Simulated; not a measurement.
SrTe:
```xyz
2
Lattice="0.0000 3.3530 3.3530 3.3530 0.0000 3.3530 3.3530 3.3530 0.0000" Properties=species:S:1:pos:R:3 pbc="T T T"
Sr     0.0000     0.0000     0.0000
Te     3.3530     3.3530     3.3530
```

Relaxed with r²SCAN.

**Question.** Give charges and volumes of the independent atoms from Bader basins, r²SCAN in a plane-wave PAW code.

**Answer.** 

| atom | Bader charge (e) | Bader volume (Å³) |
|---|---|---|
| Sr1 | +1.50 | 20.9 |
| Te2 | -1.50 | 54.5 |

Space group Fm-3m (rock salt). Symmetry was held in the r²SCAN relaxation. Spin–orbit coupling is left out wherever it is not named.

Potentials: the later of the program's two PAW sets.
